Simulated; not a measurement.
## antiAuCu3-structured Cm3Ge

Computed with an electronic-structure code (plane waves, PAW, 420 eV cutoff): PBEsol, scalar-relativistic, collinear spin, Γ-centred 8×8×8 mesh, 0.05 eV Gaussian smearing; PAW files: the program's generated set soft_2.

```
Cm Ge
1.0
     4.64967    0.00000    0.00000
     0.00000    4.64967    0.00000
     0.00000    0.00000    4.64967
Cm Ge
3 1
Direct
  0.00000 0.50000 0.50000
  0.50000 0.50000 0.00000
  0.50000 0.00000 0.50000
  0.00000 0.00000 0.00000
```

This is a trial structure made by placing the elements on a prototype's sites, so it needn't be the stable form.

Magnetic state: ferromagnetic, site spin moments Cm 6.84; Ge -0.10 μB.

The pressure at this geometry is -2.6 GPa.

Task: Which orbitals carry the states at the Fermi level, and how many states are there?

Result: Within 0.1 eV of it: Cm 6d 50 %, Cm 5f 41 % (shares among the projected shells; no valence p shell of Cm is among them). The density of states at the Fermi level is about 6.5 states/eV per cell, averaged over 0.3 eV.

Density of states (tetrahedra, averaged over 0.4 eV; states/eV per cell of 4 atoms; energy in eV from the Fermi level; projections on Löwdin-orthogonalised atomic orbitals, summed over sites):

```tsv
E	total	Cm 5f up	Cm 5f down	Cm 6d up	Cm 6d down	Ge 4p
-7.65	1.2	0.0	0.0	0.1	0.2	0.0
-7.25	0.0	0.0	0.0	0.0	0.0	0.0
-6.85	0.0	0.0	0.0	0.0	0.0	0.0
-6.45	0.0	0.0	0.0	0.0	0.0	0.0
-6.05	0.0	0.0	0.0	0.0	0.0	0.0
-5.65	0.0	0.0	0.0	0.0	0.0	0.0
-5.25	0.0	0.0	0.0	0.0	0.0	0.0
-4.85	0.0	0.0	0.0	0.0	0.0	0.0
-4.45	0.4	0.0	0.0	0.1	0.0	0.1
-4.05	1.4	0.2	0.0	0.4	0.0	0.3
-3.65	0.9	0.1	0.0	0.2	0.1	0.3
-3.25	14.9	11.4	0.0	1.2	0.4	1.0
-2.85	28.1	26.2	0.0	1.0	0.1	0.4
-2.45	13.9	12.2	0.0	0.4	0.4	0.6
-2.05	3.0	0.5	0.1	0.5	0.8	0.8
-1.65	4.7	0.6	0.2	1.4	0.9	1.3
-1.25	3.6	0.3	0.2	1.0	0.9	0.9
-0.85	2.5	0.1	0.2	0.9	0.6	0.4
-0.45	3.2	0.2	0.3	1.5	0.7	0.3
-0.05	6.1	0.1	2.1	1.3	2.0	0.2
0.35	10.0	0.1	7.2	0.9	1.2	0.2
0.75	16.8	0.1	14.0	1.0	0.9	0.3
1.15	22.6	0.1	18.7	2.4	0.6	0.3
1.55	7.3	0.0	4.9	1.3	0.6	0.2
1.95	3.6	0.0	1.6	0.5	1.1	0.1
2.35	3.5	0.0	0.7	0.9	1.0	0.2
2.75	5.1	0.0	0.7	1.3	2.1	0.2
3.15	3.3	0.0	0.3	1.3	1.0	0.1
3.55	4.1	0.0	0.2	2.1	0.8	0.2
3.95	4.2	0.0	0.1	1.9	1.0	0.2
4.35	3.5	0.0	0.1	1.6	1.1	0.1
```

Without a U the 5f levels of Cm lie too near the Fermi level, so their share of the states there, and what hangs on it, is overstated. Scalar-relativistic only: spin–orbit splittings of the heavy atoms' levels are missing. The run wasn't fully tested for a lower electronic state. The program found that the saved state from which it went on wasn't the lowest. Site moments are of spin, integrated over atomic spheres. Only parallel moments were tried, so the real magnetic order may be another.

Timing: the run behind this (4 atoms in its input, 2 SCF iterations) took 21 s of wall time on 4 threads (processor not recorded). The program was a development build.
